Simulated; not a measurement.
Ge3N4 (space group P6_3/m)

```xyz
14
Lattice="8.0566 0.0000 0.0000 -4.0283 6.9772 0.0000 0.0000 0.0000 3.0846" Properties=species:S:1:pos:R:3 pbc="T T T"
Ge     5.7361     1.6547     2.3134
Ge    -1.7079     5.3225     0.7711
Ge     1.4351     5.7950     0.7711
Ge     2.5932     1.1822     2.3134
Ge     3.7555     4.1403     2.3134
Ge     0.2728     2.8369     0.7711
N      4.0283     2.3257     2.3134
N      0.0000     4.6515     0.7711
N      1.4705     6.7973     2.3134
N      2.5578     0.1800     0.7711
N      2.9053     4.6721     0.7711
N      1.1230     2.3051     2.3134
N     -2.5936     4.8521     2.3134
N      6.6219     2.1251     0.7711
```

The slice is a (-1 1 0 0) plane (indices of the conventional cell) through the point (0.407, 0.169, 0.750) (fractional), spanned by u = [001] and v = [110] in vectors of this cell: u (3.08 Å) and v (8.06 Å, at 90° to u). It covers one period; positions are fractions (u, v).

Method: PBEsol (plane waves to 420 eV, PAW, scalar-relativistic). k mesh 4×4×9. These are valence fields of a PAW run, semicore shells included where kept as valence: close to a nucleus they are smooth pseudo fields. Ge3N4 was relaxed with its symmetry unable to fall. This structure of Ge3N4 comes from the Materials Project and wasn't matched to a measured cell, so whether it has been observed is unchecked.

Three fields on this plane, each scaled to ten steps between its own extremes (0 low, 9 high; the total valence density on a logarithmic scale, the potential cut 8 eV below its top; x marks points blanked near nuclei; v = 0 in the bottom row):

Map A
```
|xxx478x874xx|
|xxx6xxxxx6xx|
|xx48xxxxx84x|
|2258xxxxx852|
|1247xxxxx742|
|002589x98520|
|000257875200|
|000124542100|
|221112221112|
|764221112246|
|997532123579|
|x98632123689|
|xx963111369x|
|xx862000268x|
|xx851000158x|
|876310001367|
|x43210001234|
|xxx2100012xx|
|xxx2110112xx|
|xxx2110112xx|
|xxx2100012xx|
|x44310001344|
|877520002577|
|xx863000368x|
|xx874000478x|
|xx874000478x|
|887630003678|
|665420002456|
|xx321000123x|
|xxx2110112xx|
|xxx2222222xx|
|xxxx45554xxx|
```

Map B
```
|xxx000x000xx|
|xxx0xxxxx0xx|
|xx01xxxxx10x|
|0002xxxxx200|
|0002xxxxx200|
|000149x94100|
|000124442100|
|000011111000|
|000000000000|
|221000000012|
|653100000135|
|x95200000259|
|xx620000026x|
|xx510000015x|
|xx210000012x|
|110000000001|
|x00000000000|
|xxx0000000xx|
|xxx0000000xx|
|xxx0000000xx|
|xxx0000000xx|
|x01100000110|
|023310001332|
|xx642000246x|
|xx852101258x|
|xx752101257x|
|024320002342|
|012210001221|
|xx110000011x|
|xxx0000000xx|
|xxx0000000xx|
|xxxx00000xxx|
```

Map C
```
|xxx311x113xx|
|xxx1xxxxx1xx|
|xx10xxxxx01x|
|2100xxxxx001|
|1000xxxxx000|
|000011x11000|
|000000000000|
|000000000000|
|000001110000|
|000001110000|
|000001110000|
|x20000100002|
|xx100000001x|
|xx200000002x|
|xx111111111x|
|012222222221|
|x45543334554|
|xxx8644468xx|
|xxx9754579xx|
|xxx9644469xx|
|xxx6433346xx|
|x23322122332|
|000110001100|
|xx100000001x|
|xx100000001x|
|xx100000001x|
|100011111000|
|011222222211|
|xx554333455x|
|xxx8543458xx|
|xxx8633368xx|
|xxxx42124xxx|
```

Assign the maps to these fields: density of the lowest conduction band (whole band as if filled, smooth part); density of the highest valence band (whole band, smooth part); electron localisation function (ELF).

A is the electron localisation function (ELF); B is the density of the highest valence band (whole band, smooth part); C is the density of the lowest conduction band (whole band as if filled, smooth part).
